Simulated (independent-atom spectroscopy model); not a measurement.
**X-ray reflectivity of Si₃N₄ / Ti / Si**

Model calculation of the specular X-ray reflectivity by Parratt recursion with Névot-Croce roughness and Henke factors; no beam divergence or background; θ is the grazing angle of incidence, not 2θ. Photon energy 8047.8 eV; layers from the top.

```
layer  density (g/cm³)  thickness (nm)  roughness of its top (nm)
Si₃N₄             3.13            41.4                       0.53
   Ti             4.35            18.5                       0.13
   Si             2.33       substrate                       0.78
```

```
θ (°)  log₁₀ R
 0.07     0.00
 0.09     0.00
 0.11    -0.01
 0.13    -0.01
 0.15    -0.01
 0.17    -0.01
 0.19    -0.01
 0.21    -0.02
 0.23    -0.03
 0.25    -0.05
 0.27    -1.08
 0.29    -0.33
 0.31    -2.33
 0.33    -0.80
 0.35    -1.52
 0.37    -1.60
 0.39    -2.02
 0.41    -1.63
 0.43    -1.50
 0.45    -2.39
 0.47    -2.20
 0.49    -1.79
 0.51    -2.18
 0.53    -2.71
 0.55    -2.41
 0.57    -2.74
 0.59    -2.59
 0.61    -2.30
 0.63    -2.63
 0.65    -3.98
 0.67    -2.63
 0.69    -2.51
 0.71    -2.99
 0.73    -3.48
 0.75    -3.06
 0.77    -3.22
 0.79    -3.26
 0.81    -2.99
 0.83    -3.19
 0.85    -4.38
 0.87    -3.34
 0.89    -3.03
 0.91    -3.29
 0.93    -4.20
 0.95    -3.73
 0.97    -3.54
 0.99    -3.72
 1.01    -3.66
 1.03    -3.64
 1.05    -4.18
```

The reflectivity stays below one half from 0.27° on. Away from its ends the grid shows 12 minima deeper than 0.02 in log₁₀ R, and log₁₀ R is -4.2 at 1.05°. Above the critical angle this step would barely resolve the fastest fringes.
